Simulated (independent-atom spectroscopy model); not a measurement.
## X-ray reflectivity of C / GaAs / W / SiC

Calculated: specular X-ray reflectivity by Parratt recursion with Névot-Croce roughness and Henke factors; no beam divergence or background; θ is the grazing angle of incidence, not 2θ. Photon energy 8047.8 eV; layers from the top.

```
layer  density (g/cm³)  thickness (nm)  roughness of its top (nm)
    C             1.96            29.6                       0.92
 GaAs             4.86             3.3                       0.97
    W            18.11            3.58                       0.44
  SiC             3.21       substrate                       0.42
```

```csv
θ (°),log₁₀ R
0.08,0.00
0.11,0.00
0.14,0.00
0.17,0.00
0.2,-0.01
0.23,-0.04
0.26,-0.04
0.29,-0.08
0.32,-0.18
0.35,-0.19
0.38,-0.22
0.41,-0.34
0.44,-0.42
0.47,-0.44
0.5,-0.52
0.53,-0.67
0.56,-0.75
0.59,-0.78
0.62,-0.89
0.65,-1.05
0.68,-1.11
0.71,-1.15
0.74,-1.27
0.77,-1.41
0.8,-1.46
0.83,-1.50
0.86,-1.63
0.89,-1.77
0.92,-1.83
0.95,-1.88
0.98,-2.01
1.01,-2.18
1.04,-2.27
1.07,-2.34
1.1,-2.50
1.13,-2.73
1.16,-2.89
1.19,-3.01
1.22,-3.25
1.25,-3.65
1.28,-4.08
1.31,-4.42
1.34,-5.48
1.37,-4.83
1.4,-4.24
1.43,-4.06
1.46,-3.90
1.49,-3.70
1.52,-3.58
1.55,-3.55
```

The reflectivity stays below one half from 0.41° on. Away from its ends the grid shows 1 minimum deeper than 0.02 in log₁₀ R, and log₁₀ R is -3.5 at 1.55°.
